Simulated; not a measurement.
CoP3 (space group Im-3)

```xyz
16
Lattice="-3.8199 3.8199 3.8199 3.8199 -3.8199 3.8199 3.8199 3.8199 -3.8199" Properties=species:S:1:pos:R:3 pbc="T T T"
Co     1.9100     1.9100    -1.9100
Co     1.9100     1.9100     1.9100
Co     1.9100    -1.9100     1.9100
Co    -1.9100     1.9100     1.9100
P      1.1670     2.6957     3.8199
P      2.6529     1.1242     0.0000
P      4.9869     1.1242     0.0000
P     -1.1670     2.6957     3.8199
P      3.8199     1.1670     2.6957
P      0.0000     2.6529     1.1242
P      0.0000     4.9869     1.1242
P      3.8199    -1.1670     2.6957
P      2.6957     3.8199     1.1670
P      1.1242     0.0000     2.6529
P      1.1242     0.0000     4.9869
P      2.6957     3.8199    -1.1670
```

The slice is a {211} plane (indices of the conventional cell) through the point (0.494, 0.147, 0.347) (fractional), spanned by u = [111] and v = [1 0 -1] in vectors of this cell: u (6.62 Å) and v (10.80 Å, at 90° to u). It covers one period; positions are fractions (u, v).

Level of theory: PBEsol (plane waves to 420 eV, PAW, scalar-relativistic). k mesh 5×5×5. Near the nuclei the fields are pseudised (PAW); where an atom keeps semicore shells as valence, they peak there. At this level the bands of CoP3 touch or barely overlap; measurements give the solid a gap. CoP3 is run without spin polarisation. CoP3 was relaxed with its symmetry unable to fall.

Task: Predict the map of the electrostatic potential energy of an electron, from the cell's mean on the slice.

Result: 
```
|xxx *%%%%%##%@@%* xx|
|xx -**+=+#%%@@%*=: x|
|  -*=  x :*%@%+: .. |
|**#* xxxx =%@#-   :+|
|%%%+ xxxxx.#%#-   :*|
|%%%+ xxxxx #%%+.  =#|
|%%#+ xxxxx-#%%*-..=#|
|*+-:. xx  =+##+ xx -|
|:.   .::--:-=+ xxxxx|
|  xx  =*+-. -= xxxxx|
|  xx  =++=..-= xxxxx|
|=.      .-==++:xxxx |
|#*-:  xxx =*##*:   +|
|%%#= xxxxx-#%%%#++*#|
|%@%=xxxxxx.#%@%%*++#|
|%@%+ xxxxx:#%%%#*==*|
|%@@#.xxxx =***+*+++*|
|@@@%*:   =+=    =**%|
|@@@@%#****+ xxxx +%@|
|@@%%%%%%%#= xxxx =%@|
|%+-:=*#%%#-xxxxxx=%@|
|+  x :+*##= xxxx +%%|
|:xxxx :=*#*: xx  =**|
| xxxx .-+***=:  xx :|
|  xxx :=++++++ xxxxx|
|.    :++=.   : xxxxx|
|:+=-=**+.xxxx  xxxxx|
|-***##*= xxxxx xxxx |
|  -*###= xxxxx.:    |
|xx -#%#+ xxxxx=#*: x|
|xxx *%%#= xx .#%# xx|
|xxx *%@%#+-:=#%%* xx|
```
Scale: ten equal steps from 4.00 (start of ' ') to 12.11 (end of '@'), in the order ' .:-=+*#%@'. Values: electrostatic potential energy of an electron, from the cell's mean, in eV. The map has 20 points along u (one character each, u = 0 at the left) and 32 along v (v = 0 in the bottom row). Points within 0.9 Å of a nucleus are blanked (x), as the pseudised field means little there. Values under 4 eV are set to 4. The zero, the cell's mean, hangs on the PAW cores.
